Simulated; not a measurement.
Data:

ZrCl2:
```xyz
3
Lattice="1.6673 0.9626 6.2920 -1.6673 0.9626 6.2920 0.0000 -1.9252 6.2920" Properties=species:S:1:pos:R:3 pbc="T T T"
Zr     0.0000     0.0000    18.8747
Cl     0.0000     0.0000    10.9044
Cl     0.0000     0.0000    14.2608
```

This is the LDA-relaxed structure. Cartesian axes are those of the cell as given.

Question: All from plane-wave PAW LDA, unless another level is named. Predict the Young's modulus.

Answer: 62.1 GPa.

Question: What about the highest zone-centre frequency (without LO–TO term)?

Answer: 356 cm^-1.

Question: What about the elastic constants (relaxed ions, GPa)?

Answer: C11 = 149, C12 = 26.5, C13 = 12.2, C14 = 1.9, C33 = 35.8, C44 = 8.5.

Space group R3m. The first step of the workflow began from a Materials Project structure, measured or hypothetical; the Crystallography Open Database files this formula in space group No. 160, but the cells were not matched. Its standing as an ambient phase is unchecked. Symmetry was held in the LDA relaxation; of distortions, only those at the zone centre were tested. The run is not spin-polarised. A crystal of weakly bound layers computed without a dispersion correction: the cell and the soft elastic constants depend strongly on that.

Potentials: the later of the program's two PAW sets.
